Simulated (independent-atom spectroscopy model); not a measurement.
## Simulated characterisation of CaPt₂

Density 12.712 g/cm³ (from a DFT-relaxed cell); formula mass 430 g/mol; mass fractions Ca 9.3 %, Pt 90.7 %.

**X-ray fluorescence.** Calculated with the Sherman equation for a thick sample under monochromatic light: primary fluorescence only, ideal detector. Only a fixed set of main lines is modelled (Kα, Kβ; from Sc Lℓ, Lη, Lα, Lβ1-4,6,15, Lγ1-3; from Gd Mα and Mβ, which are rough), and Siegbahn partners within 80 eV are merged at their weighted mean. Lines under 1 keV or 0.3 % are left out.

Conditions: 15 keV photons, incidence 60°, take-off 40° from the surface.

```tsv
energy (keV)	assignment	relative intensity	depth (μm)
2.050	Pt Mα1,2	3.4	0.46
2.127	Pt Mβ	1.7	0.44
3.690	Ca Kα1,2	0.45	0.38
8.266	Pt Lℓ	4.5	1.8
9.362	Pt Lα2	11.2	2.1
9.443	Pt Lα1	100.0	2.1
9.975	Pt Lη	1.8	2.3
10.840	Pt Lβ6	1.6	2.5
10.854	Pt Lβ4	6.2	2.5
11.071	Pt Lβ1	76.9	2.6
11.235	Pt Lβ3	7.6	2.6
11.248	Pt Lβ2,15	25.5	2.7
12.942	Pt Lγ1	12.0	2.1
13.273	Pt Lγ2	1.3	2.2
13.361	Pt Lγ3	1.4	1.8
```

The depth is the 1/e sampling depth of each line in this geometry.

**Electron mean free paths.** Calculated: TPP-2M for λ, Dirac partial waves of free atoms for elastic scattering, and the effective attenuation length L = λ(1 − 0.738 ω), ω being the single-scattering albedo. The TPP-2M gap parameter is set to 0, which shortens the paths if the solid is an insulator. Both formulas are extrapolated above 2 keV.

TPP-2M valence count per formula unit: 22; free-electron plasmon energy 23.2 eV.

```
energy (eV)  inelastic λ (nm)  elastic (nm)  transport (nm)  albedo  attenuation length (nm)
        300             0.712         0.381            1.85   0.278                    0.566
        500             0.978         0.528            2.21   0.307                    0.756
       1000              1.59         0.765            3.51   0.312                     1.22
       1200              1.82         0.840            4.18   0.303                     1.41
       1400              2.05         0.909            4.85   0.297                     1.60
       2000              2.69          1.10            7.09   0.275                     2.15
       3280              3.98          1.44            12.9   0.235                     3.29
       4540              5.18          1.73            19.7   0.208                     4.39
```

**Photoelectron survey.** Simulated survey. Each area is atoms × Dirac-Hartree-Slater cross section × dipole angular factor (unpolarised light) × TPP-2M mean free path, with flat transmission and tabulated elemental binding energies, so there are no chemical shifts. The TPP-2M gap parameter is set to 0, which shortens the paths if the solid is an insulator. Listed are full shells bound by more than 14 eV, with kinetic energy above 150 eV and area above 1 % of the strongest (a doublet is listed only if both partners pass the cuts on binding and kinetic energy, and then whole if its stronger partner passes 1 %); Auger lines and the 2s levels of N, O and F are left out, and shallow levels are bands in real solids.

Conditions: photon energy 1486.7 eV, 54.7° between source and analyser.

```
binding energy (eV)  assignment  relative intensity
               25.4       Ca 3p                 2.6
               44.3       Ca 3s                 1.8
               51.7    Pt 5p3/2                10.6
               65.3    Pt 5p1/2                 4.5
               71.2    Pt 4f7/2                87.0
               74.5    Pt 4f5/2                68.3
              101.7       Pt 5s                 4.6
              314.6    Pt 4d5/2               100.0
              331.6    Pt 4d3/2                67.9
              346.2    Ca 2p3/2                14.2
              349.7    Ca 2p1/2                 7.3
              438.4       Ca 2s                10.6
              519.4    Pt 4p3/2                44.6
              609.1    Pt 4p1/2                15.4
              725.4       Pt 4s                12.6
```

**Photon attenuation.** Mixture-rule values, computed from tabulated elemental coefficients (Elam et al. 2002): photoabsorption, coherent and incoherent scattering.

```
hν (keV)  μ/ρ (cm²/g)  half-value layer (mm)  photo (%)  coherent (%)  incoherent (%)
   8.048        193.3                0.00282       97.2           2.7             0.0
      20        69.89                0.00780       97.0           2.9             0.1
      30        24.34                 0.0224       94.7           4.9             0.4
      40        11.46                 0.0476       92.2           6.9             0.9
     141        1.927                  0.283       89.6           5.2             5.2
     150        1.643                  0.332       88.5           5.4             6.0
     356       0.2456                   2.22       60.4           7.5            32.2
     415       0.1895                   2.88       53.2           7.2            39.5
     511       0.1393                   3.91       43.7           6.6            49.7
     626       0.1080                   5.05       35.2           5.8            59.1
```
